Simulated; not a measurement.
LiH (rock salt, space group No. 225) at seven volumes, PBEsol (plane waves, PAW), scaled uniformly. One row is withheld.

```tsv
V (Å³/atom)	P (GPa)	gap on the k-mesh (eV)
7.176	4.05	2.64
7.412	2.51	2.67
7.649	?	?
7.885	-0.03	2.73
8.122	-1.07	2.75
8.358	-1.98	2.78
8.595	-2.79	2.80
```

Question: Fit the shown pressures and predict the withheld one.

Answer: P = (3/2)B₀(x^(7/2) − x^(5/2))[1 + (3/4)(B′ − 4)(x − 1)] with x = (V₀/V)^(2/3). Least squares on the six rows gives V₀ = 7.879 Å³/atom, B₀ = 37.1 GPa, B′ = 3.34. At V = 7.649, x = 1.0199 and P = 1.15 GPa. The run itself gave 1.16 GPa.

Question: Do the same for the gap.

Answer: Close to V₀ the gap is nearly linear in y = ln(V/V₀): E_g ≈ 2.73 + 0.9y eV; at y = -0.0296 that is 2.70 eV. Further out the gap bends below this line. The run gave 2.70 eV.

Space group Fm-3m (rock salt). The cell was relaxed with PBEsol under the symmetry of its start.

Potentials: the later of the program's two PAW sets.
